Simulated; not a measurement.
The relaxed structure here is a generated cell of Sn: the first start was made by placing the elements on the sites of a structure type, and the end was not matched to a known phase here, so it may be hypothetical. Known forms of Sn include space group No. 141, 227.

One stationary structure of Sn. The numbers are results of PBEsol (plane waves to 420 eV, PAW, scalar-relativistic), not measurements.

```cif
data_Sn
_chemical_formula_sum 'Sn1'
_space_group_name_H-M_alt 'P 1'
_space_group_IT_number 1
_cell_length_a 3.20464
_cell_length_b 3.20464
_cell_length_c 3.02709
_cell_angle_alpha 90.000
_cell_angle_beta 90.000
_cell_angle_gamma 120.020
loop_
_space_group_symop_operation_xyz
  'x, y, z'
loop_
_atom_site_label
_atom_site_type_symbol
_atom_site_fract_x
_atom_site_fract_y
_atom_site_fract_z
_atom_site_occupancy
Sn1 Sn 0.00000 0.00000 0.50000 1
```

Question: Find the space group and the Wyckoff positions (tolerance 0.01 Å).

Answer: Space group P6/mmm (No. 191); a = 3.2042 Å, b = 3.2042 Å, c = 3.0271 Å, α = 90.00°, β = 90.00°, γ = 120.00°

| atom | site | symmetry | x | y | z |
|---|---|---|---|---|---|
| Sn | 1b | 6/mmm | 0.0000 | 0.0000 | 0.5000 |

This is the AFLOW prototype A_hP1_191_a (A_f, as in Sn).

Question: Give the shortest distances between elements (the closest pairs, up to four, under 3.6 Å).

Answer: Sn–Sn 3.03 Å.

```yaml
volume_per_atom: 26.92 Å³
band_gap: zero (metallic)
Density of states at the Fermi level: about 0.42 states/eV/atom (0.05 eV Fermi–Dirac broadening, 17×17×15 k-mesh)
```

No spin polarisation in the result.

It was reached from a disturbed copy of a Pm-3n (No. 223) cell, against which it lies -0.10 eV/atom.
